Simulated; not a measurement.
HfC:
```cif
data_C4Hf4
_chemical_formula_sum 'Hf4 C4'
_space_group_name_H-M_alt 'F-43m'
_space_group_IT_number 216
_space_group_name_Hall 'F -4 2 3'
_cell_length_a 4.99601
_cell_length_b 4.99601
_cell_length_c 4.99601
_cell_angle_alpha 90.000
_cell_angle_beta 90.000
_cell_angle_gamma 90.000
loop_
_atom_site_label
_atom_site_type_symbol
_atom_site_symmetry_multiplicity
_atom_site_Wyckoff_symbol
_atom_site_fract_x
_atom_site_fract_y
_atom_site_fract_z
_atom_site_occupancy
Hf1 Hf 4 a 0.00000 0.00000 0.00000 1
C1 C 4 d 0.75000 0.75000 0.75000 1
```
(The calculation used a cell of 2 atoms; values per cell refer to that cell.)

Relaxed with PBEsol.

**Question.** Give the optical modes at the zone centre with their infrared activity from DFPT, DFT-PBEsol with PAW potentials.

**Answer.** Transverse frequencies, without the LO–TO term; a row sums one degenerate level.

```
ω (cm⁻¹)  degeneracy  IR ((D/Å)²/amu)  activity  symmetry
--------  ----------  ---------------  --------  --------
559                3           105.97        IR        T2
```

**Question.** How high does the top mode go among those that the LO–TO term moves?

**Answer.** 648 cm⁻¹ for q along x.

The start of the workflow was typed in or built on a structure type; neither database checked (COD, Materials Project) lists it. It is not the phase usual at ambient conditions (space group No. 225). The PBEsol relaxation kept the symmetry of its start; whether a distortion lowers the energy is not shown. The run is not spin-polarised. Spin–orbit coupling is left out wherever it is not named.

Potentials: the earlier of the program's two PAW sets. The files were generated under PBE; for other functionals the program regenerates the frozen cores, and for LDA and PBEsol the local potential too.
